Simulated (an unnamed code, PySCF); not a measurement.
Q: Find candidates with atomisation energy 310 to 450 kcal/mol (CCSD(T)/CBS(cc-pVQZ,cc-pV5Z) + [CCSDT(Q) - CCSD(T)]/cc-pVDZ + core + X2C, the unnamed code); orbital gap 8.8 to 12 eV (PBE0/def2-TZVPD, PySCF); dipole moment 0.7 to 0.93 D (PBE/def2-TZVPD, PySCF).

A: This is not unique; one that fits is 

```json
[
 {"substance": "HBF2 (SMILES FBF)", "atomisation energy": "410.8 kcal/mol", "orbital gap": "10.46 eV", "dipole moment": "0.81 D", "conditions": "electronic, to ground-state atoms. No spin-orbit coupling; gas phase, geometry B3LYP-D3(BJ)/def2-TZVP"}
]
```

Stability and synthesis are not judged here.
